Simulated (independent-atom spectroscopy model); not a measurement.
## Electron-excited X-ray lines of CsNbP₂O₈

Material: CsNbP₂O₈, density 3.445 g/cm³ (from a cell in the Crystallography Open Database). Calculated thin-foil intensities (RBEB ionisation, xraylib yields and rates) for an ideal detector. Only a fixed set of main lines is modelled (Kα, Kβ; from Sc Lℓ, Lη, Lα, Lβ1-4,6,15, Lγ1-3; from Gd Mα and Mβ, which are rough), and Siegbahn partners within 80 eV are merged at their weighted mean. Lines under 0.5 % are left out.

Conditions: 60 keV beam, spectrum up to 20 keV.

```
energy (keV)  assignment  relative intensity
       0.525     O Kα1,2               100.0
       1.902       Nb Lℓ                0.91
       2.010     P Kα1,2                40.1
       2.136     P Kβ1,3                 1.8
       2.166    Nb Lα1,2                23.8
       2.257      Nb Lβ1                 8.5
       2.329    Nb Lβ3,4                 1.9
       2.367   Nb Lβ2,15                0.58
       3.795       Cs Lℓ                0.70
       4.285    Cs Lα1,2                18.2
       4.620      Cs Lβ1                 8.0
       4.690    Cs Lβ3,4                 3.2
       4.935   Cs Lβ2,15                 2.8
       5.281      Cs Lγ1                 1.2
       5.549    Cs Lγ2,3                0.71
      16.521      Nb Kα2                 2.2
      16.615      Nb Kα1                 4.3
      18.617    Nb Kβ1,3                 1.1
```

Question: How do the shares of the listed intensity compare with the atomic fractions?

Answer: O: 45.4 % of the intensity, 66.7 % of the atoms; Nb: 19.7 % of the intensity, 8.3 % of the atoms; P: 19.0 % of the intensity, 16.7 % of the atoms; Cs: 15.8 % of the intensity, 8.3 % of the atoms. Ionisation cross sections and fluorescence yields differ from line to line.
